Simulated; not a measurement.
Input:

Input:
```yaml
crystal:
  lattice:
    - [4.29709, 0.0, 0.0]
    - [0.0, 4.29709, 0.0]
    - [0.0, 0.0, 6.077]
  atoms:
    - { symbol: In, position: [0.0, 0.0, 0.0] }
    - { symbol: As, position: [0.5, 0.0, 0.248515] }
    - { symbol: Ga, position: [0.5, 0.5, 0.498515] }
    - { symbol: Sb, position: [0.0, 0.5, 0.75] }
kpoints:
  mp_grid: { grid: [6, 6, 4] }
basis: { xc_grid: 2 }
hamiltonian:
  xc: pbe
  pseudopotentials: { kind: paw }
scf:
  occupations: { method: gaussian, width: 0.05 }
relax:
  f_tol: 0.02
  max_steps: 150
  cell: {}
output: { eigenvalues: true }
```

Output (shortened):

```
Pseudopotential: In, paw, valence charge 13
Pseudopotential: As, paw, valence charge 15
Pseudopotential: Ga, paw, valence charge 13
Pseudopotential: Sb, paw, valence charge 15
Functional definition: PBE
Crystal: 4 atoms, lattice volume = 112.212 Å³
Basis set: ecut = 420 eV, 2173 PW (Γ), exchange–correlation on 60×60×90 points (8 copies of the dense FFT grid, shifted against one another)
Bands: 34, of which v1, the nominal top of the filled ones, is band 28 counted from 1 (27 counted from 0)
Symmetry: 4 space group operations
Space group: Pmm2 (ITA 25), of the structure as read, at distance tolerance 4.8e-5 Å
k-points: 48 of 144 (time reversal used)
SCF 1 converged in 10 iterations: F = -20721.844696 eV  dr2 = 2.22e-8
relax step   1: F+E_penalty+E_count = -20721.84469579 eV  Δ(F+E_penalty+E_count) = +0.000e0 eV  max|allowed force component| = 1.567e0 eV/Å  Δτ_max = 0.0000 Å  P = +4.474 GPa  Ω = 112.212 Å³  (10 SCF iters, dr2 threshold 1.00e-7 eV, accepted)
Crystal: 4 atoms, lattice volume = 120.158 Å³
Basis set: ecut = 420 eV, 2385 PW (Γ), exchange–correlation on 60×60×90 points (8 copies of the dense FFT grid, shifted against one another)
SCF 2 converged in 8 iterations: F = -20722.103355 eV  dr2 = 8.17e-8
relax step   2: F+E_penalty+E_count = -20722.10335517 eV  Δ(F+E_penalty+E_count) = -2.587e-1 eV  max|allowed force component| = 7.664e-1 eV/Å  Δτ_max = 0.1939 Å  P = -0.266 GPa  Ω = 120.158 Å³  energy of the carried Pulay correction = -1.726e-3 eV  (8 SCF …
Crystal: 4 atoms, lattice volume = 120.546 Å³
Basis set: ecut = 420 eV, 2397 PW (Γ), exchange–correlation on 60×60×90 points (8 copies of the dense FFT grid, shifted against one another)
SCF 3 converged in 9 iterations: F = -20722.187423 eV  dr2 = 7.55e-8
relax step   3: F+E_penalty+E_count = -20722.18742252 eV  Δ(F+E_penalty+E_count) = -8.407e-2 eV  max|allowed force component| = 1.151e-1 eV/Å  Δτ_max = 0.0660 Å  P = -0.458 GPa  Ω = 120.546 Å³  energy of the carried Pulay correction = -1.807e-3 eV  (9 SCF …
Crystal: 4 atoms, lattice volume = 119.591 Å³
Basis set: ecut = 420 eV, 2365 PW (Γ), exchange–correlation on 60×60×90 points (8 copies of the dense FFT grid, shifted against one another)
SCF 4 converged in 5 iterations: F = -20722.192285 eV  dr2 = 2.61e-7
relax step   4: F+E_penalty+E_count = -20722.19228483 eV  Δ(F+E_penalty+E_count) = -4.862e-3 eV  max|allowed force component| = 5.598e-2 eV/Å  Δτ_max = 0.0193 Å  P = -0.074 GPa  Ω = 119.591 Å³  energy of the carried Pulay correction = -1.606e-3 eV  (5 SCF …
Crystal: 4 atoms, lattice volume = 119.405 Å³
Basis set: ecut = 420 eV, 2373 PW (Γ), exchange–correlation on 60×60×90 points (8 copies of the dense FFT grid, shifted against one another)
SCF 5 converged in 4 iterations: F = -20722.192652 eV  dr2 = 4.24e-8
relax step   5: F+E_penalty+E_count = -20722.19265214 eV  Δ(F+E_penalty+E_count) = -3.673e-4 eV  max|allowed force component| = 2.597e-2 eV/Å  Δτ_max = 0.0049 Å  P = -0.012 GPa  Ω = 119.405 Å³  energy of the carried Pulay correction = -1.567e-3 eV  (4 SCF …
Crystal: 4 atoms, lattice volume = 119.367 Å³
SCF 6 converged in 4 iterations: F = -20722.192713 eV  dr2 = 8.49e-9
relax step   6: F+E_penalty+E_count = -20722.19271261 eV  Δ(F+E_penalty+E_count) = -6.047e-5 eV  max|allowed force component| = 3.667e-3 eV/Å  Δτ_max = 0.0021 Å  P = -0.002 GPa  Ω = 119.367 Å³  energy of the carried Pulay correction = -1.559e-3 eV  (4 SCF …
Crystal: 4 atoms, lattice volume = 119.367 Å³
SCF 7 converged in 8 iterations: F = -20722.194116 eV  dr2 = 7.20e-12
relax step   7: F+E_penalty+E_count = -20722.19411575 eV  Δ(F+E_penalty+E_count) = -1.403e-3 eV  max|allowed force component| = 3.805e-3 eV/Å  Δτ_max = 0.0000 Å  P = -0.009 GPa  Ω = 119.367 Å³  stress off target by 2.38e-2 GPa  SCF on the basis re-selected at …
SCF converged after 8 iterations
Free energy (F): -20722.194116 eV
Harris-Foulkes:  -20722.194116 eV  (|F-HF|=2.91e-11)
Internal energy: -20722.193709 eV  (E = F + TS)
E sigma→0 (E₀):  -20722.193912 eV
Entropy (-TS):   -0.000407 eV (-0.102 meV/atom)
Fermi energy:    7.139027 eV
--- Per-component energies (eV) ---
  E_band       = -609.620570
  E_kinetic    = 667.078150
  E_local      = -7374.830318  (includes V_loc(G=0)·N_el)
  E_nonlocal   = 483.846341
  E_hartree    = 3462.263119
  E_xc         = -500.608009
  E_vxc        = -330.862285  (∫ρ·V_xc dr)
  E_paw        = -12555.522451  (= ΣΔE_a)
  E_vpaw       = -979.378699  (= ΣTr[D̂ρ^β])
  E_aug_tail   = -0.000083  (compensation charges beyond the density's cutoff)
  E_ewald      = -4904.420458
  E_smearing   = -0.000407  (= −TS)
  E_closure    = 0.000000  (closes the sum)
  Σ components = -20722.194116   (vs F -20722.194116, Δ=0.00e0)
--- Forces (eV/Å), atoms counted from 1 ---
  atom   1  In     0.00000000     0.00000000    -0.00380544
  atom   2  As     0.00000000     0.00000000     0.00232899
  atom   3  Ga     0.00000000     0.00000000    -0.00055366
  atom   4  Sb     0.00000000     0.00000000     0.00203019
  max |Σ_I F_I| component: 7.74e-8 eV/Å
--- Stress (GPa, compression-positive) ---
        0.011342       0.000000       0.000000
        0.000000      -0.023824       0.000000
        0.000000       0.000000      -0.013732
  P = ⅓ Tr σ = -0.0087 GPa (-0.087 kbar)
--- Band table (eV; the first three rows and the last of 48) ---
  k-point 0: bands = ["-28.2158", "-28.2106", "-28.2075", "-28.2028", "-28.1981", "-21.3684", "-21.3643", "-21.3612", "-21.3523", "-21.3400", "-7.8259", "-7.7949", "-7.7884", "-7.7686", "-7.7431", "-7.4371", "-7.3574", "-7.3494", "-7.3041", "-7.2919", …
  k-point 1: bands = ["-28.2158", "-28.2106", "-28.2074", "-28.2028", "-28.1981", "-21.3684", "-21.3643", "-21.3612", "-21.3523", "-21.3400", "-7.8250", "-7.7946", "-7.7881", "-7.7684", "-7.7431", "-7.4406", "-7.3580", "-7.3500", "-7.3033", "-7.2919", …
  k-point 2: bands = ["-28.2158", "-28.2106", "-28.2074", "-28.2028", "-28.1981", "-21.3684", "-21.3643", "-21.3612", "-21.3523", "-21.3400", "-7.8240", "-7.7943", "-7.7878", "-7.7682", "-7.7431", "-7.4440", "-7.3587", "-7.3506", "-7.3027", "-7.2919", …
  k-point 47: bands = ["-28.2152", "-28.2107", "-28.2076", "-28.2029", "-28.1978", "-21.3697", "-21.3650", "-21.3570", "-21.3481", "-21.3417", "-7.8235", "-7.8155", "-7.7729", "-7.7598", "-7.7521", "-7.4163", "-7.4103", "-7.3266", "-7.3158", "-7.2850", …
--- Relaxed structure (6 steps of the walk, 6 accepted, 1 SCFs on fresh bases) ---
  F+E_penalty+E_count = -20722.19411575 eV   max|allowed force component| = 3.805e-3 eV/Å   (the final SCF, on the basis selected at the relaxed cell)
  cell:  # Å, volume = 119.3667 Å³
    - [4.39700282664198, 0.0, 0.0]
    - [0.0, 4.360110414792561, 0.0]
    - [0.0, 0.0, 6.2262847072452105]
  atoms:
    - { symbol: In, position: [0.0, 0.0, 0.01763995721630762] }
    - { symbol: As, position: [0.5, 0.0, 0.2658482212825935] }
    - { symbol: Ga, position: [0.5, 0.5, 0.48378928799670934] }
    - { symbol: Sb, position: [0.0, 0.5, 0.7297525335043894] }
```

Cost: about 2.6 core-minutes (a rough figure) on shared cores.

The start of the workflow was typed in or built on a structure type; neither database checked (COD, Materials Project) lists it. Whether it is the stable phase at ambient conditions was not checked. The PBE relaxation kept the symmetry of its start; its stability against distortions is not shown here. Spin–orbit coupling is left out wherever it is not named.

Potentials: the later of the program's two PAW sets.

The program is a plane-wave DFT code.
